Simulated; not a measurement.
AlP:
```cif
data_Al2P2
_chemical_formula_sum 'Al2 P2'
_space_group_name_H-M_alt 'P63mc'
_space_group_IT_number 186
_space_group_name_Hall 'P 6c -2c'
_cell_length_a 3.83470
_cell_length_b 3.83470
_cell_length_c 6.29920
_cell_angle_alpha 90.000
_cell_angle_beta 90.000
_cell_angle_gamma 120.000
loop_
_atom_site_label
_atom_site_type_symbol
_atom_site_symmetry_multiplicity
_atom_site_Wyckoff_symbol
_atom_site_fract_x
_atom_site_fract_y
_atom_site_fract_z
_atom_site_occupancy
Al1 Al 2 b 0.33333 0.66667 0.00015 1
P1 P 2 b 0.33333 0.66667 0.37485 1
```

Relaxed at zero pressure with the unnamed program at the LDA level (PAW).

**Question.** The volume is raised by 9 % and shape and atoms relax at that volume. What pressure results, and how do the axes share the change?

**Answer.** -6.5 GPa; a 2.9 %, b 2.9 %, c 2.9 %; the energy rises by 39 meV/atom.

**Question.** The gap sampled on the k-mesh is 1.79 eV before. And after?

**Answer.** 1.85 eV.

**Question.** Give the new structure.

**Answer.** 
Space group P6₃mc (No. 186); a = b = 3.9476 Å, c = 6.4791 Å, α = β = 90.00°, γ = 120.00°

```json
[
 {"atom": "Al", "site": "2b", "symmetry": "3m.", "x": "0.6667", "y": "0.3333", "z": "0.4999"},
 {"atom": "P", "site": "2b", "symmetry": "3m.", "x": "0.3333", "y": "0.6667", "z": "0.3751"}
]
```

The phase is kept; no other phase was compared at this pressure.

Space group P6_3mc (wurtzite). The first step of the workflow began from a Materials Project structure, measured or hypothetical; the Crystallography Open Database copy checked does not list it. It is not the phase usual at ambient conditions (space group No. 216). The cell was relaxed with LDA under the symmetry of its start; phonons on a q-mesh show no instability.

Potentials: the later of the program's two PAW sets.
